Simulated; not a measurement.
Input:

CaTlBr$_{3}$:
```cif
data_Br12Ca4Tl4
_chemical_formula_sum 'Ca4 Tl4 Br12'
_space_group_name_H-M_alt 'Cmcm'
_space_group_IT_number 63
_space_group_name_Hall '-C 2c 2'
_cell_length_a 4.24360
_cell_length_b 14.01948
_cell_length_c 10.84297
_cell_angle_alpha 90.000
_cell_angle_beta 90.000
_cell_angle_gamma 90.000
loop_
_space_group_symop_operation_xyz
  'x, y, z'
  '-x, -y, -z'
  '-x, -y, z+1/2'
  'x, y, -z+1/2'
  'x, -y, -z'
  '-x, y, z'
  '-x, y, -z+1/2'
  'x, -y, z+1/2'
  'x+1/2, y+1/2, z'
  '-x+1/2, -y+1/2, -z'
  '-x+1/2, -y+1/2, z+1/2'
  'x+1/2, y+1/2, -z+1/2'
  'x+1/2, -y+1/2, -z'
  '-x+1/2, y+1/2, z'
  '-x+1/2, y+1/2, -z+1/2'
  'x+1/2, -y+1/2, z+1/2'
loop_
_atom_site_label
_atom_site_type_symbol
_atom_site_symmetry_multiplicity
_atom_site_Wyckoff_symbol
_atom_site_fract_x
_atom_site_fract_y
_atom_site_fract_z
_atom_site_occupancy
Ca1 Ca 4 a 0.00000 0.00000 0.00000 1
Tl1 Tl 4 c 0.00000 0.25673 0.25000 1
Br1 Br 8 f 0.00000 0.63580 0.04932 1
Br2 Br 4 c 0.00000 0.06600 0.75000 1
```
(The calculation used a cell of 10 atoms; values per cell refer to that cell.)

This is the r²SCAN+D4-relaxed structure.

Question: All from r²SCAN+D4 (plane waves, PAW), unless another level is named. Give the Bader charges.

Answer: Ca +1.57, Tl +0.72, Br -0.77 to -0.75 e.

The first step of the workflow began from a Materials Project structure, measured or hypothetical; the Crystallography Open Database copy checked does not list it. Its standing as an ambient phase is unchecked. The r²SCAN+D4 relaxation kept the symmetry of its start; whether a distortion lowers the energy is not shown. Scalar-relativistic: spin–orbit coupling is off unless named, which matters more the heavier the elements.

Potentials: the later of the program's two PAW sets.
